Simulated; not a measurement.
CaVO$_{3}$, a known structure type with other elements, at an estimated volume

```yaml
crystal:
  lattice:
    - [3.98749, 0.00000, 0.00000]
    - [0.00000, 3.98749, 0.00000]
    - [0.00000, 0.00000, 3.98749]
  atoms:
    - { symbol: O, position: [0.50000, 0.50000, 0.00000] }
    - { symbol: O, position: [0.00000, 0.50000, 0.50000] }
    - { symbol: O, position: [0.50000, 0.00000, 0.50000] }
    - { symbol: V, position: [0.50000, 0.50000, 0.50000] }
    - { symbol: Ca, position: [0.00000, 0.00000, 0.00000] }
```

Level: PBEsol, spin-orbit coupling; 420 eV; 6×6×6 Γ-centred mesh; fermi-dirac occupations (width 0.0132 eV); the program, fixed geometry.

Magnetic state (reached from a saved solution, and it need not be the lowest): V4 along (0.04, -0.67, 0.74).

Formation energy: -2.63 eV an atom against the elements' usual phases (free molecules for gases, crystals otherwise, with no correction for O₂ or N₂), so it is bound against them; other compounds may still compete. Relaxing would lower it.
Moments: V4 0.49 μB of spin moment in Bader basins; net size 0.50 μB a cell.
Forces: The forces vanish by the symmetry of the sites.
Charges: Bader charges in e: Ca +1.63, V +2.04, O -1.22. In the mean V gives up most and O takes most.
At the Fermi level: It is a metal, with about 1.8 states/eV a cell as the mean within 0.25 eV of the Fermi level, mostly V d (81 %) and O p (16 %).

Origin: a known structure type with other elements, at an estimated volume, so it need not be a known compound. Caveats: semilocal functionals often miss the gap of such magnets; atoms or cell far from equilibrium; the SCF threshold is loose for a stress.

Time and hardware: the run behind this (5 atoms in its input) took 2.7 min of wall time on 2 threads (processor not recorded). The program was a development build.
